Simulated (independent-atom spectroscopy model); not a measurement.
Simulated: angle-resolved photoelectron peak ratio of a uniform film on a substrate, with effective attenuation lengths from TPP-2M inelastic mean free paths (nominal band gaps) corrected for elastic scattering by the single-scattering albedo, Dirac-Hartree-Slater cross sections, magic-angle geometry in the dipole approximation. Angles are from the surface normal. Film La₂O₃ (6.43 g/cm³) on GaAs (5.32 g/cm³), photon energy 9251.7 eV, peaks La 2p3/2 (film) and As 2s (substrate).

Attenuation lengths: 4.82 nm for the film peak in the film, 9.10 nm for the substrate peak in the film and 11.0 nm in the substrate.

Task: The model is R = R∞·[1 − exp(−d/(L_f cos θ))]/exp(−d/(L_s cos θ)), with L_f and L_s the lengths of the film and substrate peaks in the film, and R∞ = 3.733 the ratio of the two bulk signals. How thick is the film?

```tsv
emission angle (°)	film/substrate ratio
0	1.18
10	1.19
20	1.25
30	1.36
40	1.54
45	1.68
50	1.85
55	2.08
```

Result: d = 1.5 nm. At normal emission 1 − exp(−d/L_f) = 0.267 and exp(−d/L_s) = 0.848, which gives R ≈ 1.18.
